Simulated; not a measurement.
**SrMg₃: what changed settings do**

The reference input for the program (plane-wave DFT with PAW):

```yaml
crystal:
  lattice:
    - [3.5686817661, 0.0, 0.0]
    - [-1.7843408831, 3.0905690675, 0.0]
    - [0.0, 0.0, 10.942393]
  atoms:
    - { symbol: Sr, position: [0.66666667, 0.33333333, 0.5] }
    - { symbol: Mg, position: [0.66666667, 0.33333333, 0.0] }
    - { symbol: Mg, position: [0.0, 0.0, 0.22818] }
    - { symbol: Mg, position: [0.0, 0.0, 0.77182] }
basis:
  ecutwfc: 420
kpoints:
  mp_grid: { grid: [6, 6, 2] }
hamiltonian:
  xc: pbe
scf:
  occupations: { method: gaussian, width: 0.1 }
output:
  forces: true
  stress: true
  eigenvalues: true
```

Command:

```bash
dft run input.yaml --threads 1 --pin off --max-ram 1331MiB --backend cpu --events-out ev --progress --plain --runs-dir out
```

The run converges in 9 SCF iterations on 14 irreducible k-points: pressure 0.36 GPa, largest force 0.186 eV/Å, no gap.

The inputs are trials, many of them unsound on purpose. Their numbers show the effect of the settings and aren't properties of the material. Each trial's input is given as a difference from the reference's; energies are extrapolated to zero smearing where there is one, and pressure is positive in compression.

Question: Trial 1:

```diff
 basis:
-  ecutwfc: 420
+  ecutwfc: 480
 hamiltonian:
+  dispersion: none
 scf:
+  n_extra_bands: 2
```

How does this run end?

Answer: The run converges in 9 SCF iterations on 14 irreducible k-points: pressure 0.36 GPa, largest force 0.186 eV/Å, no gap.

Question: Trial 2:

```diff
 scf:
-  occupations: { method: gaussian, width: 0.1 }
+  occupations: { method: tetrahedron }
```

How does this run end?

Answer: The run converges in 9 SCF iterations on 14 irreducible k-points: energy 5.97 meV per atom below the reference, pressure 0.31 GPa, largest force 0.187 eV/Å, no gap. It warns that the printed bands weren't solved further after the SCF; that forces and stress under tetrahedra may miss the energy's slope.

Question: Trial 3 (volume scaled):

```diff
 crystal:
   lattice:
-    - [3.5686817661, 0.0, 0.0]
-    - [-1.7843408831, 3.0905690675, 0.0]
-    - [0.0, 0.0, 10.942393]
+    - [3.5627240225, 0.0, 0.0]
+    - [-1.7813620113, 3.0854095102, 0.0]
+    - [0.0, 0.0, 10.9241251981]
```

What does the program give?

Answer: The run converges in 8 SCF iterations on 14 irreducible k-points: energy 0.42 meV per atom above the reference, pressure 0.47 GPa, largest force 0.189 eV/Å, no gap.

Question: Trial 4:

```diff
 hamiltonian:
-  xc: pbe
+  xc: pbesol
```

What does the program give?

Answer: The run converges in 8 SCF iterations on 14 irreducible k-points: pressure -0.45 GPa, largest force 0.165 eV/Å, no gap.

Question: Trial 5 (volume scaled):

```diff
 crystal:
   lattice:
-    - [3.5686817661, 0.0, 0.0]
-    - [-1.7843408831, 3.0905690675, 0.0]
-    - [0.0, 0.0, 10.942393]
+    - [3.9538554823, 0.0, 0.0]
+    - [-1.9769277412, 3.4241392905, 0.0]
+    - [0.0, 0.0, 12.1234235462]
 basis:
+  ecutrho_ratio: 2
 scf:
+  max_iter: 57
```

What does the program give?

Answer: The run converges in 9 SCF iterations on 14 irreducible k-points: energy 145 meV per atom above the reference, pressure -3.53 GPa, largest force 0.094 eV/Å, no gap. It warns that the density cutoff lies under the recommended one.

Question: Trial 6:

```diff
 kpoints:
-  mp_grid: { grid: [6, 6, 2] }
+  mp_grid: { grid: [3, 3, 1], shift: [0, 0, 0.5] }
 scf:
+  convergence: { dr2_threshold: "1e-10 eV" }
```

How does this run end?

Answer: The run converges in 10 SCF iterations on 3 irreducible k-points: energy 47.5 meV per atom above the reference, pressure 0.53 GPa, largest force 0.210 eV/Å.

Wall-clock times with 4 atoms in the input: PBE single point (6 runs), 3.4 to 11 s each; PBEsol single point, 9.4 s. They ran on one thread (processor not recorded). This isn't a like-for-like benchmark. The program was a development build.
